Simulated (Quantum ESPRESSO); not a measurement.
Field gradients of SnF4 from the PAW reconstruction of the field gradient on a scalar-relativistic PBE ground state (a modified build of Quantum ESPRESSO, JTH datasets). The input of pw.x:

```
&CONTROL
  calculation = 'scf'
  prefix = 'x'
  pseudo_dir = './pseudo'
  outdir = './out'
  tprnfor = .true.
/
&SYSTEM
  ibrav = 0
  nat = 5
  ntyp = 2
  ecutwfc = 45
  ecutrho = 180
  occupations = 'fixed'
  nbnd = 25
/
&ELECTRONS
  conv_thr = 1e-11
/
ATOMIC_SPECIES
Sn 118.710 Sn.GGA_PBE-JTH.UPF
F 18.998 F.GGA_PBE-JTH.UPF
CELL_PARAMETERS angstrom
   -2.039155000000     2.039155000000     3.884655000000
    2.039155000000    -2.039155000000     3.884655000000
    2.039155000000     2.039155000000    -3.884655000000
ATOMIC_POSITIONS crystal
Sn     0.000000000000     0.000000000000     0.000000000000
F      0.755610000000     0.755610000000     0.000000000000
F      0.244390000000     0.244390000000     0.000000000000
F      0.500000000000     0.000000000000     0.500000000000
F      0.000000000000     0.500000000000     0.500000000000
K_POINTS automatic
8 8 8 0 0 0
```
Geometry: a computed entry of the Materials Project; it was not checked against measured cells. It is SnF4 in I4/mmm; whether this form has been observed was not checked. Stability against distortions was not tested.

Vzz is the sum of three terms, each taken along its main axis: the smooth valence density, the ions (nucleus and frozen core) with the augmentation charges of all other spheres, and the all-electron minus smooth density in the atom's own sphere. The split hangs on the datasets.  Cores are frozen. Against all-electron runs on small test molecules, this scheme's |Vzz| missed by −6 to +4 % (−29 % in KF) on F. Sn had no test against all-electron runs. Spin–orbit coupling is left out, a limit on Sn.

```json
[
 {"site": "Sn (atom 1)", "smooth valence density": "-0.086", "ions and other spheres": "0.087", "own sphere": "…", "Vzz (a.u.)": "…"},
 {"site": "F1 (atoms 2, 3)", "smooth valence density": "0.001", "ions and other spheres": "0.327", "own sphere": "…", "Vzz (a.u.)": "…"},
 {"site": "F2 (atoms 4, 5)", "smooth valence density": "-0.184", "ions and other spheres": "0.521", "own sphere": "…", "Vzz (a.u.)": "…"}
]
```

Some entries are withheld; supply them.


- Sn (atom 1), own sphere: -2.348
- Sn (atom 1), Vzz (a.u.): -2.347
- F1 (atoms 2, 3), own sphere: 1.522
- F1 (atoms 2, 3), Vzz (a.u.): 1.849
- F2 (atoms 4, 5), own sphere: 1.558
- F2 (atoms 4, 5), Vzz (a.u.): 1.894
